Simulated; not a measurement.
A: VN (rock salt), a = b = c = 4.1168 Å, α = β = γ = 90.00°
B: hypothetical Ge (space group Pm-3n), a = b = c = 5.417 Å, α = β = γ = 90.00°
C: hypothetical WSe2 (fluorite type, space group Fm-3m), a = 6.2658 Å, b = 6.2658 Å, c = 6.2658 Å, α = 90.00°, β = 90.00°, γ = 90.00°

Scan: energy against volume (even scaling of the relaxed cell, symmetry kept). All come from one method, each on a k mesh of its own. All were relaxed with their symmetry unable to fall. Ge was placed on the given prototype; in this space group it isn't among the measured cells at hand, so it is a hypothetical phase, unless it forms under other conditions; the measured ambient cells at hand have space group No. 227. Relaxed WSe2 ends ferromagnetic. Spin-orbit coupling is left out. VN is run without spin polarisation. WSe2 was placed on the fluorite prototype; in this space group it isn't among the measured cells at hand, so it is a hypothetical phase, unless it forms under other conditions; the measured ambient cells at hand have space group No. 194. Other magnetic orders were not checked, so this need not be the ground state. (This holds for the magnetic or f-shell members.)

Rank these by bulk modulus (fitted) (lowest first), as PBE (plane waves to 420 eV, PAW, scalar-relativistic) gives it.

B (61.7 GPa), C (112 GPa), A (314 GPa)

(Under strain, the slope of the energy per volume gives the stress and its curvature an elastic modulus.)
